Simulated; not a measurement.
A run. Input:

Input:
```yaml
crystal:
  lattice:
    - [1.5267750085, -7.0614408013, 0.0]
    - [1.5267750085, 7.0614408013, 0.0]
    - [0.0, 0.0, 2.9935569098]
  atoms:
    - { symbol: Al, position: [0.6928979607, 0.3071020393, 0.75] }
    - { symbol: Al, position: [0.3071020393, 0.6928979607, 0.25] }
    - { symbol: B, position: [0.4679173428, 0.5320826572, 0.25] }
    - { symbol: B, position: [0.5320826572, 0.4679173428, 0.75] }
    - { symbol: V, position: [0.083042382, 0.916957618, 0.25] }
    - { symbol: V, position: [0.916957618, 0.083042382, 0.75] }
kpoints:
  mp_grid: { grid: [14, 14, 14] }
basis: { xc_grid: 2 }
hamiltonian:
  xc: pbesol
  pseudopotentials: { paw: { folder: ./paw }, kind: paw }
scf:
  occupations: { method: gaussian, width: 0.05 }
relax:
  f_tol: 0.002
  max_steps: 60
  cell: { stress_tol: 0.03 }
output: { eigenvalues: true }
```

Output (shortened):

```
basis.fft_grid_basis auto: the FFT boxes are laid along the combinations [[1, 1, 0], [0, 1, 0], [0, 0, 1]] of the cell's own vectors, 3.054, 7.225 and 2.994 Å …
Pseudopotential: Al, paw, valence charge 3
Pseudopotential: B, paw, valence charge 3
Pseudopotential: V, paw, valence charge 13
Functional definition: PBEsol
Crystal: 6 atoms, lattice volume = 64.548 Å³
Basis set: ecut = 420 eV, 1225 PW (Γ), FFT grids on a1+a2, a2, a3, exchange–correlation on 48×100×48 points (8 copies of the dense FFT grid, shifted against one another)
Bands: 25, of which v1, the nominal top of the filled ones, is band 19 counted from 1 (18 counted from 0)
Symmetry: 8 space group operations
Space group: Cmcm (ITA 63), of the structure as read, at distance tolerance 4.0e-5 Å
k-points: 456 of 2744
SCF 1 converged in 8 iterations: F = -7128.425064 eV  dr2 = 9.76e-8
relax step   1: F+E_penalty+E_count = -7128.42506396 eV  Δ(F+E_penalty+E_count) = +0.000e0 eV  max|allowed force component| = 3.958e-2 eV/Å  Δτ_max = 0.0000 Å  P = +0.025 GPa  Ω = 64.548 Å³  (8 SCF iters, dr2 threshold 1.00e-7 eV, accepted)
Crystal: 6 atoms, lattice volume = 64.537 Å³
Basis set: ecut = 420 eV, 1223 PW (Γ), FFT grids on a1+a2, a2, a3, exchange–correlation on 48×100×48 points (8 copies of the dense FFT grid, shifted against one another)
SCF 2 converged in 6 iterations: F = -7128.425336 eV  dr2 = 4.99e-10
relax step   2: F+E_penalty+E_count = -7128.42533636 eV  Δ(F+E_penalty+E_count) = -2.724e-4 eV  max|allowed force component| = 1.855e-2 eV/Å  Δτ_max = 0.0013 Å  P = +0.033 GPa  Ω = 64.537 Å³  energy of the carried Pulay correction = +1.045e-5 eV  (6 SCF …
Crystal: 6 atoms, lattice volume = 64.536 Å³
SCF 3 converged in 6 iterations: F = -7128.425367 eV  dr2 = 2.32e-10
relax step   3: F+E_penalty+E_count = -7128.42536690 eV  Δ(F+E_penalty+E_count) = -3.054e-5 eV  max|allowed force component| = 3.958e-3 eV/Å  Δτ_max = 0.0011 Å  P = +0.003 GPa  Ω = 64.536 Å³  energy of the carried Pulay correction = +1.078e-5 eV  (6 SCF …
Crystal: 6 atoms, lattice volume = 64.541 Å³
SCF 4 converged in 6 iterations: F = -7128.425364 eV  dr2 = 4.68e-12
relax step   4: F+E_penalty+E_count = -7128.42536417 eV  Δ(F+E_penalty+E_count) = +2.727e-6 eV  max|allowed force component| = 6.068e-4 eV/Å  Δτ_max = 0.0003 Å  P = -0.001 GPa  Ω = 64.541 Å³  energy of the carried Pulay correction = +6.882e-6 eV  (6 SCF …
Crystal: 6 atoms, lattice volume = 64.541 Å³
Basis set: ecut = 420 eV, 1223 PW (Γ), FFT grids on a1+a2, a2, a3, exchange–correlation on 48×100×40 points (8 copies of the dense FFT grid, shifted against one another)
SCF 5 converged in 8 iterations: F = -7128.425345 eV  dr2 = 3.26e-16
relax step   5: F+E_penalty+E_count = -7128.42534543 eV  Δ(F+E_penalty+E_count) = +1.874e-5 eV  max|allowed force component| = 6.144e-4 eV/Å  Δτ_max = 0.0000 Å  P = -0.001 GPa  Ω = 64.541 Å³  stress off target by 9.68e-3 GPa  SCF on the basis re-selected at …
SCF converged after 8 iterations
Stability not checked: this state was not tested for a lower state beside it, because too few of the mixer's solves of this state at the end of the SCF gave a …
Free energy (F): -7128.425345 eV
Harris-Foulkes:  -7128.425345 eV  (|F-HF|=1.82e-12)
Internal energy: -7128.421074 eV  (E = F + TS)
E sigma→0 (E₀):  -7128.423210 eV
Entropy (-TS):   -0.004272 eV (-0.712 meV/atom)
Fermi energy:    13.296480 eV
--- Per-component energies (eV) ---
  E_band       = -292.927403
  E_kinetic    = 745.364146
  E_local      = -3562.784449  (includes V_loc(G=0)·N_el)
  E_nonlocal   = 203.159619
  E_hartree    = 1597.163485
  E_xc         = -373.988456
  E_vxc        = -433.118760  (∫ρ·V_xc dr)
  E_paw        = -3263.993889  (= ΣΔE_a)
  E_vpaw       = -439.877117  (= ΣTr[D̂ρ^β])
  E_aug_tail   = 0.002188  (compensation charges beyond the density's cutoff)
  E_ewald      = -2473.710777
  E_core_change = 0.367059  (= ΣΔE_core)
  E_smearing   = -0.004272  (= −TS)
  E_closure    = 0.000000  (closes the sum)
  Σ components = -7128.425345   (vs F -7128.425345, Δ=0.00e0)
--- Forces (eV/Å), atoms counted from 1 ---
  atom   1  Al     0.00000000     0.00043195     0.00000000
  atom   2  Al     0.00000000    -0.00043195     0.00000000
  atom   3  B      0.00000000    -0.00061439     0.00000000
  atom   4  B      0.00000000     0.00061439     0.00000000
  atom   5  V      0.00000000    -0.00020144     0.00000000
  atom   6  V      0.00000000     0.00020144     0.00000000
  max |Σ_I F_I| component: 1.08e-19 eV/Å
--- Stress (GPa, compression-positive) ---
       -0.006393       0.000000       0.000000
        0.000000      -0.007209       0.000000
        0.000000       0.000000       0.009677
  P = ⅓ Tr σ = -0.0013 GPa (-0.013 kbar)
--- Band table (eV; the first three rows and the last of 456) ---
  k-point 0: bands = ["-50.3720", "-50.3305", "-24.4777", "-24.3759", "-24.3298", "-24.2398", "-24.2228", "-24.1628", "0.9391", "3.9322", "4.7902", "10.1852", "10.2953", "10.5240", "10.6437", "11.2539", "11.4204", "13.9727", "14.3306", "14.5810", "14.7265", …
  k-point 1: bands = ["-50.3706", "-50.3302", "-24.4750", "-24.3743", "-24.3294", "-24.2605", "-24.2129", "-24.1719", "1.0135", "4.0026", "4.8751", "9.7165", "10.2133", "10.5374", "10.8495", "11.4396", "11.5037", "13.7895", "14.3406", "14.4697", "14.5469", …
  k-point 2: bands = ["-50.3667", "-50.3293", "-24.4678", "-24.3697", "-24.3282", "-24.2971", "-24.2067", "-24.1966", "1.2339", "4.2136", "5.1259", "8.8357", "10.2825", "10.5739", "10.9674", "11.4786", "11.8304", "13.3385", "14.1740", "14.2352", "14.3665", …
  k-point 455: bands = ["-50.3337", "-50.3337", "-24.4602", "-24.4602", "-24.3320", "-24.3320", "-24.2619", "-24.2619", "4.2170", "4.2170", "6.7222", "6.7222", "9.7501", "9.7501", "10.7449", "10.7449", "11.1072", "11.1072", "14.0911", "14.0911", "14.4628", …
--- Relaxed structure (4 steps of the walk, 4 accepted, 1 SCFs on fresh bases) ---
  F+E_penalty+E_count = -7128.42534543 eV   max|allowed force component| = 6.144e-4 eV/Å   (the final SCF, on the basis selected at the relaxed cell)
  cell:  # Å, volume = 64.5407 Å³
    - [1.528350252235548, -7.065276922825447, 0.0]
    - [1.528350252235548, 7.065276922825447, 0.0]
    - [0.0, 0.0, 2.9884866638415177]
  atoms:
    - { symbol: Al, position: [0.6929184711666624, 0.3070815288333376, 0.75] }
    - { symbol: Al, position: [0.3070815288333376, 0.6929184711666624, 0.25] }
    - { symbol: B, position: [0.46789470978278436, 0.5321052902172156, 0.25] }
    - { symbol: B, position: [0.5321052902172156, 0.46789470978278436, 0.75] }
    - { symbol: V, position: [0.0831911360468725, 0.9168088639531276, 0.25] }
    - { symbol: V, position: [0.9168088639531276, 0.0831911360468725, 0.75] }
```

Cost: roughly 2.6 core-minutes on shared cores.

The start of the workflow was typed in or built on a structure type; neither database checked (COD, Materials Project) lists it. Whether it is the stable phase at ambient conditions was not checked. Symmetry was held in the PBEsol relaxation; its stability against distortions is not shown here. The run is not spin-polarised.

Potentials: the earlier of the program's two PAW sets. The files were generated under PBE; for other functionals the program regenerates the frozen cores, and for LDA and PBEsol the local potential too.

The program is a plane-wave DFT code.
